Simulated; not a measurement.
MgTe (rock salt, Fm-3m) at seven volumes, HSE06 in a plane-wave PAW code, scaled uniformly. One row is withheld.

```json
[
 {"V (Å³/atom)": "23.738", "P (GPa)": "5.79", "gap on the k-mesh (eV)": "1.15"},
 {"V (Å³/atom)": "24.521", "P (GPa)": "3.55", "gap on the k-mesh (eV)": "1.13"},
 {"V (Å³/atom)": "25.304", "P (GPa)": "?", "gap on the k-mesh (eV)": "?"},
 {"V (Å³/atom)": "26.086", "P (GPa)": "-0.01", "gap on the k-mesh (eV)": "1.08"},
 {"V (Å³/atom)": "26.869", "P (GPa)": "-1.41", "gap on the k-mesh (eV)": "1.06"},
 {"V (Å³/atom)": "27.651", "P (GPa)": "-2.62", "gap on the k-mesh (eV)": "1.04"},
 {"V (Å³/atom)": "28.434", "P (GPa)": "-3.65", "gap on the k-mesh (eV)": "1.01"}
]
```

**Question.** Fit the shown pressures and predict the withheld one.

**Answer.** P = (3/2)B₀(x^(7/2) − x^(5/2))[1 + (3/4)(B′ − 4)(x − 1)] with x = (V₀/V)^(2/3). Least squares on the six rows gives V₀ = 26.082 Å³/atom, B₀ = 50.6 GPa, B′ = 4.15. At V = 25.304, x = 1.0204 and P = 1.63 GPa. The run itself gave 1.63 GPa.

**Question.** Do the same for the gap.

**Answer.** A parabola in y = ln(V/V₀) gives E_g = 1.08 + (-0.8)y + (-1)y² eV; at y = -0.0303 that is 1.10 eV. The run gave 1.10 eV.

A made-up cell: these elements were put on the sites of a structure type; the Crystallography Open Database copy checked does not list it. COD files the formula under space group No. 186, so this cell is another polymorph or a model. Whether it is the stable phase at ambient conditions was not checked. Symmetry was held in the HSE06 relaxation; whether a distortion lowers the energy is not shown. Spin–orbit coupling is left out wherever it is not named.

Potentials: the later of the program's two PAW sets.
